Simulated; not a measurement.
Input file for the program:

Input:
```yaml
crystal:
  lattice:
    - [-4.1802556787, 4.1802556787, 4.1802556787]
    - [4.1802556787, -4.1802556787, 4.1802556787]
    - [4.1802556787, 4.1802556787, -4.1802556787]
  atoms:
    - { symbol: K, position: [0.0183827827, 0.5, 0.0] }
    - { symbol: K, position: [0.0, 0.0183827827, 0.5] }
    - { symbol: K, position: [0.4816172173, 0.4816172173, 0.4816172173] }
    - { symbol: K, position: [0.5, 0.0, 0.0183827827] }
    - { symbol: Sn, position: [0.0100577551, 0.0100577551, 0.0100577551] }
    - { symbol: Sn, position: [0.5, 0.0, 0.4899422449] }
    - { symbol: Sn, position: [0.4899422449, 0.5, 0.0] }
    - { symbol: Sn, position: [0.0, 0.4899422449, 0.5] }
    - { symbol: O, position: [0.983037544, 0.25, 0.233037544] }
    - { symbol: O, position: [0.516962456, 0.75, 0.266962456] }
    - { symbol: O, position: [0.233037544, 0.983037544, 0.25] }
    - { symbol: O, position: [0.266962456, 0.516962456, 0.75] }
    - { symbol: O, position: [0.25, 0.233037544, 0.983037544] }
    - { symbol: O, position: [0.75, 0.266962456, 0.516962456] }
kpoints:
  mp_grid: { grid: [5, 5, 5] }
  band_path:
    path:
      - [[0.0, 0.0, 0.0], [0.5, -0.5, 0.5], [0.0, 0.0, 0.5], [0.0, 0.0, 0.0], [0.25, 0.25, 0.25], [0.5, -0.5, 0.5]]  # Γ-H-N-Γ-P-H
      - [[0.25, 0.25, 0.25], [0.0, 0.0, 0.5]]  # P-N
      - [VBM, CBM]
    npoints: 10
hamiltonian:
  xc: r2scan
  pseudopotentials: { kind: paw }
scf:
  n_extra_bands: 28
  convergence: { dr2_threshold: 0.0000000001 }
  occupations: { method: fixed }
checkpoint: { write: static.run }
output:
  forces: true
  stress: true
  eigenvalues: true
  cutoff_correction: 700 eV
  dos:
    e_range: [-15.0, 12.0]
    de: 0.05
    nscf_kmesh: { grid: [7, 7, 7] }
    projected: { site_lists: { cell: [K, O, Sn] } }
```

Output (shortened):

```
Pseudopotential: K, paw, valence charge 9
Pseudopotential: Sn, paw, valence charge 14
Pseudopotential: O, paw, valence charge 6
Functional definition: r2SCAN
Crystal: 14 atoms, lattice volume = 292.192 Å³
Basis set: ecut = 500 eV, 7419 PW (Γ), exchange–correlation on 216×216×216 points (64 copies of the dense FFT grid, shifted against one another)
Bands: 92, of which v1, the nominal top of the filled ones, is band 64 counted from 1 (63 counted from 0)
Symmetry: 12 space group operations
Space group: I213 (ITA 199), of the structure as read, at distance tolerance 6.6e-5 Å
k-points: 11 of 125 (time reversal used)
SCF iter   1: F=—  HF=-33742.421880 eV  |F-HF|=—  |Δ(HF+E_count)|=         —  Δρ=6.36e-3  dr2=1.06e-1  dr2_τ=3.29e-1  ethr=1.77e-3  ⟨swp⟩=4.4  Hψ=3637  notcnv=0  defer=283
preconditioner: auto → Resta (q_TF=auto, 2.378 Å⁻¹)
SCF iter   2: F=—  HF=-33742.645478 eV  |F-HF|=—  |Δ(HF+E_count)|=   2.24e-1  Δρ=3.69e-3  dr2=2.26e-2  dr2_τ=2.19e-3  ethr=8.28e-5  ⟨swp⟩=3.0  Hψ=1651  notcnv=0  defer=285
SCF iter   3: F=—  HF=-33742.645282 eV  |F-HF|=—  |Δ(HF+E_count)|=   1.96e-4  Δρ=9.10e-4  dr2=2.49e-3  dr2_τ=3.27e-4  ethr=1.76e-5  ⟨swp⟩=3.0  Hψ=1439  notcnv=0  defer=286
SCF iter   4: F=—  HF=-33742.645214 eV  |F-HF|=—  |Δ(HF+E_count)|=   6.74e-5  Δρ=3.60e-4  dr2=3.43e-4  dr2_τ=3.45e-5  ethr=1.94e-6  ⟨swp⟩=2.0  Hψ=1219  notcnv=0  defer=286
SCF iter   5: F=—  HF=-33742.645191 eV  |F-HF|=—  |Δ(HF+E_count)|=   2.37e-5  Δρ=7.86e-5  dr2=2.01e-5  dr2_τ=1.79e-6  ethr=2.68e-7  ⟨swp⟩=2.0  Hψ=1179  notcnv=0  defer=280
SCF iter   6: F=—  HF=-33742.645200 eV  |F-HF|=—  |Δ(HF+E_count)|=   9.81e-6  Δρ=2.41e-5  dr2=2.01e-6  dr2_τ=7.04e-8  ethr=1.57e-8  ⟨swp⟩=2.0  Hψ=1241  notcnv=0  defer=255
SCF iter   7: F=—  HF=-33742.645102 eV  |F-HF|=—  |Δ(HF+E_count)|=   9.89e-5  Δρ=4.32e-6  dr2=6.60e-8  dr2_τ=3.69e-9  ethr=1.57e-9  ⟨swp⟩=3.0  Hψ=1461  notcnv=0  defer=255
SCF iter   8: F=—  HF=-33742.645102 eV  |F-HF|=—  |Δ(HF+E_count)|=   6.44e-8  Δρ=1.32e-6  dr2=6.20e-9  dr2_τ=4.39e-10  ethr=5.15e-11  ⟨swp⟩=3.0  Hψ=1461  notcnv=0  defer=255
SCF iter  10: F=-33742.645102 eV  HF=-33742.645102 eV  |F-HF|=2.18e-11  |Δ(HF+E_count)|=  2.91e-11  Δρ=5.74e-8  dr2=9.18e-12  dr2_τ=5.69e-13  ethr=1.00e-12  ⟨swp⟩=18.0  Hψ=7408  notcnv=0
SCF 1 converged in 10 iterations: F = -33742.645102 eV  dr2 = 9.18e-12
NSCF: frozen V_eff on 18 k-points
NSCF: frozen V_eff on 18 k-points
NSCF: frozen V_eff on 18 k-points
NSCF: frozen V_eff on 18 k-points
NSCF: frozen V_eff on 18 k-points
NSCF: frozen V_eff on 2 k-points
NSCF: frozen V_eff on 3 k-points
NSCF: frozen V_eff on 10 k-points
NSCF: frozen V_eff on 11 k-points
NSCF: frozen V_eff on 11 k-points
NSCF: frozen V_eff on 9 k-points
NSCF: frozen V_eff on 3 k-points
NSCF: frozen V_eff on 73 k-points
NSCF: frozen V_eff on 24 k-points
SCF converged after 10 iterations
Free energy (F): -33742.645102 eV
Harris-Foulkes:  -33742.645102 eV  (|F-HF|=2.18e-11)
Internal energy: -33742.645102 eV  (E = F + TS)
E sigma→0 (E₀):  -33742.645102 eV
Estimated correction to a cutoff of 700 eV: -0.028814 eV
Fermi energy:    6.639412 eV
--- Per-component energies (eV) ---
  E_band       = -997.739132
  E_kinetic    = 2823.369130
  E_local      = -9543.598656  (includes V_loc(G=0)·N_el)
  E_nonlocal   = 207.143121
  E_hartree    = 4496.055547
  E_xc         = -2475.700628
  E_vxc        = -1799.072207  (∫ρ·V_xc dr)
  E_paw        = -20756.889898  (= ΣΔE_a)
  E_vpaw       = -1790.187506  (= ΣTr[D̂ρ^β])
  E_aug_tail   = 0.006261  (compensation charges beyond the density's cutoff)
  E_vtau       = 112.489585  (kinetic-family band-sum trace: ∫τ·v_τ [+ j·A + Jᵃ·Aᵃ] dr)
  E_ewald      = -8494.994872
  E_core_change = 1.964894  (= ΣΔE_core)
  E_smearing   =  0.000000  (= −TS)
  E_closure    =  0.000000  (closes the sum)
  Σ components = -33742.645102   (vs F -33742.645102, Δ=0.00e0)
  [band-id]    e_kinetic+e_local+e_nonlocal+2·e_hartree+e_vxc+e_vpaw+e_augmentation_tail+e_vtau = -997.739178   (vs E_band -997.739132, Δ=-4.62e-5)
--- Forces (eV/Å), atoms counted from 1 ---
  atom   1  K     -0.00054511     0.00054511     0.00054511
  atom   2  K      0.00054511    -0.00054511     0.00054511
  atom   3  K     -0.00054511    -0.00054511    -0.00054511
  atom   4  K      0.00054511     0.00054511    -0.00054511
  atom   5  Sn     0.00027175     0.00027175     0.00027175
  atom   6  Sn    -0.00027175    -0.00027175     0.00027175
  atom   7  Sn     0.00027175    -0.00027175    -0.00027175
  atom   8  Sn    -0.00027175     0.00027175    -0.00027175
  atom   9  O      0.00000000     0.00050001     0.00000000
  atom  10  O      0.00000000    -0.00050001     0.00000000
  atom  11  O      0.00000000     0.00000000     0.00050001
  atom  12  O      0.00000000     0.00000000    -0.00050001
  atom  13  O      0.00050001     0.00000000     0.00000000
  atom  14  O     -0.00050001     0.00000000     0.00000000
  max |Σ_I F_I| component: 1.78e-17 eV/Å
--- Stress (GPa, compression-positive) ---
       -0.003516       0.000000       0.000000
        0.000000      -0.003516       0.000000
        0.000000       0.000000      -0.003516
  P = ⅓ Tr σ = -0.0035 GPa (-0.035 kbar)
--- Band table (eV; the first three rows and the last of 11) ---
  k-point 0: bands = ["-24.5743", "-24.5561", "-24.5561", "-24.5561", "-15.6004", "-15.6004", "-15.4781", "-15.4781", "-15.4781", "-15.1272", "-15.1272", "-15.1272", "-15.0019", "-15.0019", "-15.0019", "-14.9979", "-14.9979", "-14.9841", "-14.9841", …
  k-point 1: bands = ["-24.5726", "-24.5582", "-24.5566", "-24.5550", "-15.5991", "-15.5978", "-15.5242", "-15.4777", "-15.4135", "-15.1510", "-15.1294", "-15.1287", "-15.0034", "-15.0021", "-15.0003", "-14.9985", "-14.9972", "-14.9867", "-14.9858", …
  k-point 2: bands = ["-24.5685", "-24.5621", "-24.5572", "-24.5545", "-15.5964", "-15.5938", "-15.5483", "-15.4770", "-15.3450", "-15.2042", "-15.1330", "-15.1311", "-15.0045", "-15.0017", "-14.9999", "-14.9992", "-14.9952", "-14.9906", "-14.9870", …
  k-point 10: bands = ["-24.5660", "-24.5637", "-24.5631", "-24.5491", "-15.5973", "-15.5963", "-15.5908", "-15.3811", "-15.3388", "-15.2782", "-15.1293", "-15.1273", "-15.0069", "-15.0064", "-15.0057", "-14.9918", "-14.9915", "-14.9888", "-14.9875", …
```

Cost: roughly 6 core-minutes on shared cores.

Space group I2_13. The first step of the workflow began from a Materials Project structure, measured or hypothetical; the Crystallography Open Database copy checked does not list it. COD files the formula under space group No. 166, so this cell is another polymorph or a model. Its standing as an ambient phase is unchecked. The r²SCAN relaxation kept the symmetry of its start; whether a distortion lowers the energy is not shown. Scalar-relativistic: spin–orbit coupling is off unless named, which matters more the heavier the elements.

Potentials: the later of the program's two PAW sets.

The program is a plane-wave DFT code.
